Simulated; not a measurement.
BeGe$_{2}$O in space group R3m (No. 160; Be on 3a, O on 3a, Ge on 3a, Ge on 3a), DFT-PBEsol with PAW potentials, all energies at zero smearing, with the estimated change up to a 700 eV cutoff added, with one set of potentials and settings (totals compare only within such a set). Cell of 4 atoms (1 Be, 1 O, 2 Ge): -9156.696 eV.

| element | reference phase | E (eV/atom) |
|---|---|---|
| Be | P6_3/mmc, 2 atoms in the cell | -90.3485 |
| O | C2/m, 4 atoms in the cell, spin-polarised | -558.3609 |
| Ge | Fd-3m, 2 atoms in the cell | -4253.5039 |

Formation energy per atom, worked out: (-9156.696 − 1×(-90.3485) − 1×(-558.3609) − 2×(-4253.5039))/4 = -0.245 eV/atom (-24 kJ per mol of atoms), at 0 K, without zero-point energy or fitted corrections.

The start of the workflow was typed in or built on a structure type; neither database checked (COD, Materials Project) lists it. Whether it is the stable phase at ambient conditions was not checked. The PBEsol relaxation kept the symmetry of its start; whether a distortion lowers the energy is not shown. The volume moved by 26 % from the start of the relaxation. The references are the lowest solids computed at this level, not always the standard phases (solids in place of the gases).

Potentials: the earlier of the program's two PAW sets. The files were generated under PBE; for other functionals the program regenerates the frozen cores, and for LDA and PBEsol the local potential too.
